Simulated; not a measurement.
HoAs:
```yaml
crystal:
  lattice:
    - [0.00000, 2.89573, 2.89573]
    - [2.89573, 0.00000, 2.89573]
    - [2.89573, 2.89573, 0.00000]
  atoms:
    - { symbol: Ho, position: [0.50000, 0.50000, 0.50000], spin: 4.0 }
    - { symbol: As, position: [0.00000, 0.00000, 0.00000] }
```

This is the r²SCAN-relaxed structure.

**Question.** All from the unnamed program at the r²SCAN level (PAW), unless another level is named. Estimate the electronic character.

**Answer.** metallic (no gap).

**Question.** Give the density of states at the Fermi level.

**Answer.** 0.05 states/eV per atom (mean over ±0.08 eV).

Space group Fm-3m (rock salt). The workflow started from an entry of the Crystallography Open Database (COD). Whether it is the stable phase at ambient conditions was not checked. The cell was relaxed with r²SCAN under the symmetry of its start; its stability against distortions is not shown here. Spin order of the final state: ferromagnetic, the only order run, not a proven ground state. The cell computed holds one magnetic atom, so no antiferromagnetic order was within reach. Caveat: open 4f shells can settle in a state that is not the lowest. Other orbital occupations within this spin state were not tried. No Hubbard U is applied. Spin–orbit coupling is left out wherever it is not named.

Potentials: the later of the program's two PAW sets.
